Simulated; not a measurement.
Consider the following.

KZnF₃:
```cif
data_F3KZn
_chemical_formula_sum 'K1 Zn1 F3'
_space_group_name_H-M_alt 'Pm-3m'
_space_group_IT_number 221
_space_group_name_Hall '-P 4 2 3'
_cell_length_a 3.97331
_cell_length_b 3.97331
_cell_length_c 3.97331
_cell_angle_alpha 90.000
_cell_angle_beta 90.000
_cell_angle_gamma 90.000
loop_
_atom_site_label
_atom_site_type_symbol
_atom_site_symmetry_multiplicity
_atom_site_Wyckoff_symbol
_atom_site_fract_x
_atom_site_fract_y
_atom_site_fract_z
_atom_site_occupancy
K1 K 1 a 0.00000 0.00000 0.00000 1
Zn1 Zn 1 b 0.50000 0.50000 0.50000 1
F1 F 3 c 0.00000 0.50000 0.50000 1
```

This is the LDA-relaxed structure.

All from plane-wave PAW LDA, unless another level is named. Estimate the static dielectric constant ε0 (ions relaxed, cell fixed).

9.36.

Next, the Born charges (a third of the trace)?

K +1.21, Zn +2.29, F -1.17 e.

What about the electronic dielectric constant ε∞ (DFPT)?

2.46.

The LDA relaxation kept the symmetry of its start; phonons on a q-mesh show no instability.

Potentials: the later of the program's two PAW sets.
